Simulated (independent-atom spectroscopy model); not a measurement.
Calculated for a thin film: kinematic factor at the mean atomic weight, Rutherford cross section in the laboratory frame with L'Ecuyer screening, area = atoms × cross section. Energy loss, isotope splitting and nuclear resonances are left out, resolution is ideal, and atoms about as light as the ion give no peak. Conditions: 0.2 MeV ¹H ions, scattering angle 120°.

**Question.** Which composition gives this spectrum?

```
energy (keV)  relative intensity
       183.7                33.0
       194.5                81.6
       196.8               100.0
```

In this model the signal per atom, relative to the largest, is 0.0551 for the peak at 183.7, 0.408 for the peak at 194.5, 1.00 for the peak at 196.8.

A. ReAg₂Cl₆
B. Re₂Ag₃Cl₆
C. Re₂Ag₂Cl₅
D. Re₂Ag₂Cl₇

**Answer.** A. Assignments: 183.7 Cl, 194.5 Ag, 196.8 Re. Intensity over signal per atom gives Cl 33.0/0.0551 ≈ 600, Ag 81.6/0.408 ≈ 200, Re 100.0/1.00 ≈ 100, in the ratio 6 : 2 : 1.
